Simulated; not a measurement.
The numbers come from plane-wave PAW DFT: r2SCAN, no spin polarisation, 500 eV, 9×9×8 Γ-centred k points, fermi-dirac occupations (width 0.043 eV). Nothing was relaxed.

Computed maps in the lattice plane spanned by a (left to right, 3.98 Å, 12 points from zero) and b (bottom to top, 5.95 Å, 18 points from zero), 70° apart, at height 0.750 along c. The fields are smooth PAW ones with compensation charges, not the true ones near nuclei.

Valence density. Digits on a logarithmic scale: 0 up to 0.03 e/Å³, each further digit a factor of 1.6, 9 from 1.3 e/Å³ up:
```
333445555433
665434444335
999743333347
999963222248
999984222237
999995211125
699985211113
357764211111
234443211111
233433321111
334454432112
345565543222
345666654323
356655665433
346641466433
345653366543
334565566543
234556665543
```

ELF. Ten even steps from '0' (0.03) to '9' (0.88):
```
000367777520
441014555201
999500232005
999950021007
988981011007
999994001004
699983001000
036640001100
000000011111
443334432112
688999874223
799999997424
799999998633
699855799843
599847489953
489844369974
368974369973
125887678852
```

The cell is CaSi. Which atoms lie within 0.2 Å of this plane, and where (fractions of a and b)?

Ca at (0.14, 0.72), Si at (0.43, 0.15). The whole cell:
```
Ca Si
1.0
     3.97528    0.00000    0.00000
     1.98764   -5.61173    0.00000
     0.00000    0.00000   -4.55913
Ca Si
2 2
Cartesian
  1.9876 -4.0135 -3.4193
  3.9753 -1.5982 -1.1398
  1.9876 -0.8305 -3.4193
  3.9753 -4.7812 -1.1398
```

Origin: a known structure type with other elements, at an estimated volume, so it need not be a known compound.

The run behind this (4 atoms in its input) took 80 s of wall time on one thread (processor not recorded). The program was a development build.
